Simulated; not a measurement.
Problem. Each is relaxed and computed with PBE in a plane-wave PAW code. Which is the only metal?
(A) HfSiO4, I4_1/amd (Hf on 4a, Si on 4b, O on 16h)
(B) Si2Rh, Fddd (Si on 16f, Rh on 8a)
(C) SiSe2, Ibam (Se on 8j, Si on 4a)
(D) SiO2, P4_2/nmc (Si on 2a, O on 4d)

Solution. B, Si2Rh, Fddd (Si on 16f, Rh on 8a). Si2Rh: metal; SiO2: gap 5.04 eV (indirect); HfSiO4: gap 5.31 eV (indirect); SiSe2: gap 2.21 eV (indirect). Constructed cells (a structure type filled with these elements, in neither database checked): Si2Rh, Fddd (Si on 16f, Rh on 8a); SiO2, P4_2/nmc (Si on 2a, O on 4d). Not the usual ambient phase: SiO2, P4_2/nmc (Si on 2a, O on 4d). Relaxed far from the usual cell of the phase: SiSe2, Ibam (Se on 8j, Si on 4a). Weakly bound layers, chains or molecules computed without a dispersion correction, so cells and soft constants are ill determined: SiSe2, Ibam (Se on 8j, Si on 4a); SiO2, P4_2/nmc (Si on 2a, O on 4d), which relaxed into separate sheets of four-coordinated Si. All cells were relaxed under the symmetry of their starts (and spin orders); stability against distortions was not tested throughout. Rows with no word on spin ran without spin polarisation. Scalar-relativistic: spin–orbit coupling is off unless named, which matters more the heavier the elements.

Potentials: the later of the program's two PAW sets.
